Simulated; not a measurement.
CaF2:
```
CELL_PARAMETERS angstrom
      5.92739     0.00000     0.00000
      0.00000     3.56292     0.00000
      0.00000     0.00000     6.97163
ATOMIC_POSITIONS crystal
  Ca 0.24917 0.25000 0.88892
  Ca 0.75083 0.75000 0.11108
  Ca 0.25083 0.75000 0.38892
  Ca 0.74917 0.25000 0.61108
  F  0.47890 0.25000 0.16456
  F  0.52110 0.75000 0.83544
  F  0.02110 0.75000 0.66456
  F  0.97890 0.25000 0.33544
  F  0.64269 0.75000 0.42611
  F  0.35731 0.25000 0.57389
  F  0.85731 0.25000 0.92611
  F  0.14269 0.75000 0.07389
```

x, y and z are the axes in which the lattice vectors are written.

### Question
Give the high-frequency dielectric tensor and the Born effective charge tensors of the independent atoms from DFPT, r²SCAN (plane waves, PAW).

### Answer

ε∞:
```
2.32  0.00  0.00
0.00  2.33  0.00
0.00  0.00  2.34
```
Z* of atom 1 (Ca), rows: field, columns: displacement, in e:
```
 2.36   0.00  -0.03
 0.00   2.37   0.00
-0.05   0.00   2.40
```
Z* of atom 5 (F), rows: field, columns: displacement, in e:
```
-1.21   0.00  -0.01
 0.00  -1.22   0.00
 0.01   0.00  -1.13
```
Z* of atom 9 (F), rows: field, columns: displacement, in e:
```
-1.16   0.00  -0.05
 0.00  -1.15   0.00
-0.05   0.00  -1.27
```

Static charges for comparison (Bader): Ca1 +1.69, F5 -0.85, F9 -0.83 e. Born charges measure polarisation by displacement and can exceed these by far.

Space group Pnma. The workflow started from a Materials Project entry (that database holds measured and hypothetical structures alike); the Crystallography Open Database copy checked does not list it. It is not the phase usual at ambient conditions (space group No. 225). The cell was relaxed with r²SCAN under the symmetry of its start; of distortions, only those at the zone centre were tested.

Potentials: the later of the program's two PAW sets.
